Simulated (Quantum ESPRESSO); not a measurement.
**Band energies of Zn2SeS**

```
Zn2SeS
1.0
    3.88568     0.00000     0.00000
    0.00000     3.88568     0.00000
    0.00000     0.00000     5.48900
S Zn Se
1 2 1
Direct
  0.50000   0.50000   0.00000
  0.50000   0.00000   0.76321
  0.00000   0.50000   0.23679
  0.00000   0.00000   0.50000
```

PBE (stringent potentials; Quantum ESPRESSO, PseudoDojo norm-conserving, 104 Ry, without SOC); path ΓXMΓZRAZ,XR,MA; energies in eV from the valence-band maximum.

```csv
k (1/Å),point,band 31,band 32,band 33,band 34,band 35,band 36,band 37,band 38
0.00,Γ,-2.39,-2.39,-0.06,0.00,0.00,1.69,3.13,3.68
0.58,,-3.40,-3.04,-1.70,-1.66,-0.40,3.87,4.35,5.95
0.81,X,-4.10,-2.68,-2.62,-1.36,-0.62,4.24,4.72,6.13
1.16,,-4.21,-2.58,-2.47,-2.12,-1.62,4.40,4.62,4.97
1.62,M,-4.82,-2.55,-2.32,-2.32,-2.11,2.85,3.32,3.71
1.82,,-4.44,-2.61,-2.48,-2.17,-2.07,3.13,3.64,3.93
2.34,,-2.85,-2.84,-1.90,-0.87,-0.82,3.65,4.74,4.96
2.76,Γ,-2.39,-2.39,-0.06,0.00,0.00,1.69,3.13,3.68
2.99,,-2.22,-2.22,-0.94,-0.28,-0.28,2.61,3.34,3.86
3.33,Z,-2.79,-1.69,-1.69,-0.99,-0.99,3.94,4.03,4.40
3.53,,-3.13,-1.64,-1.59,-1.11,-0.93,3.93,4.33,4.63
4.14,R,-5.33,-1.33,-1.00,-0.90,-0.57,2.78,3.03,6.42
4.65,,-4.85,-3.06,-2.70,-1.92,-1.85,4.87,5.02,5.67
4.95,A,-4.81,-2.97,-2.87,-2.87,-2.77,5.49,5.59,5.81
5.24,,-4.67,-3.27,-3.02,-1.87,-1.86,4.85,4.96,6.12
5.71,,-3.60,-2.36,-1.89,-1.04,-0.74,4.39,4.60,5.64
6.09,Z,-2.79,-1.69,-1.69,-0.99,-0.99,3.94,4.03,4.40
6.09,X,-4.10,-2.68,-2.62,-1.36,-0.62,4.24,4.72,6.13
6.19,,-4.22,-2.53,-2.47,-1.36,-0.62,4.16,4.61,6.09
6.67,R,-5.33,-1.33,-1.00,-0.90,-0.57,2.78,3.03,6.42
6.67,M,-4.82,-2.55,-2.32,-2.32,-2.11,2.85,3.32,3.71
7.24,A,-4.81,-2.97,-2.87,-2.87,-2.77,5.49,5.59,5.81
```

The PBE gap is direct, 1.69 eV at Γ.

Spin-orbit splittings are left out.

Geometry relaxed with PBEsol.

The structure is a Materials Project entry; no match was found in the copy of COD used, and its stability was not checked.
